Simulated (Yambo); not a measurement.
```
GaAlN2
1.0
    3.11518     0.00000     0.00000
   -1.55759     2.69783     0.00000
    0.00000     0.00000     5.04725
N Al Ga
2 1 1
Direct
  0.66667   0.33333   0.11248
  0.00000   0.00000   0.62719
  0.00000   0.00000   0.99960
  0.66667   0.33333   0.49712
```

The PBEsol cell relaxed from Materials Project entry mp-1228894 was given an isotropic strain of -1 % on all lattice vectors, and the atoms were relaxed again.

Where are the main features of Im ε from RPA with local fields on PBE bands (Yambo; 15×15×8 mesh, 41 bands, 4 Ry local-field block, 0.2 eV broadening; field along z)?

Peaks at 4.5 eV (1.6), 6.6 eV (7.8), 9.4 eV (4.4), 12.0 eV (5.0), heights in brackets. Structure narrower than a few tenths of an eV can come from the finite k mesh. Convergence of the RPA response with its 15×15×8 mesh was not tested. No excitonic effects at this level. 

Spin-orbit coupling is not included.

The structure is a Materials Project entry; no match was found in the copy of COD used, and its stability was not checked.

The potentials are those of PseudoDojo's stringent table.
